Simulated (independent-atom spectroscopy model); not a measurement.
# X-ray reflectivity of AlN / Al₂O₃

Calculated: specular X-ray reflectivity by Parratt recursion with Névot-Croce roughness and Henke factors; no beam divergence or background; θ is the grazing angle of incidence, not 2θ. Photon energy 8047.8 eV; layers from the top.

```csv
layer,density (g/cm³),thickness (nm),roughness of its top (nm)
AlN,2.96,9.1,0.93
Al₂O₃,3.95,substrate,0.52
```

(θ (°), log₁₀ R): (0.100, 0.00), (0.150, -0.01), (0.200, -0.01), (0.250, -0.03), (0.300, -1.07), (0.350, -2.44), (0.400, -2.12), (0.450, -2.07), (0.500, -2.17), (0.550, -2.36), (0.600, -2.63), (0.650, -2.99), (0.700, -3.48), (0.750, -4.04), (0.800, -4.15), (0.850, -3.92), (0.900, -3.80), (0.950, -3.81), (1.000, -3.91), (1.050, -4.10), (1.100, -4.39), (1.150, -4.84), (1.200, -5.64), (1.250, -6.58), (1.300, -5.54), (1.350, -5.22), (1.400, -5.12), (1.450, -5.16), (1.500, -5.28), (1.550, -5.50), (1.600, -5.83), (1.650, -6.28), (1.700, -6.72), (1.750, -6.65), (1.800, -6.42), (1.850, -6.30), (1.900, -6.30), (1.950, -6.37), (2.000, -6.51), (2.050, -6.70), (2.100, -6.91), (2.150, -7.10), (2.200, -7.21), (2.250, -7.24), (2.300, -7.26), (2.350, -7.29), (2.400, -7.36), (2.450, -7.45), (2.500, -7.57), (2.550, -7.70), (2.600, -7.83), (2.650, -7.94), (2.700, -8.03), (2.750, -8.11), (2.800, -8.19), (2.850, -8.28), (2.900, -8.37), (2.950, -8.47), (3.000, -8.58), (3.050, -8.69)

The reflectivity stays below one half from 0.3° on. Away from its ends the grid shows 4 minima deeper than 0.02 in log₁₀ R, and log₁₀ R is -8.7 at 3.05°.
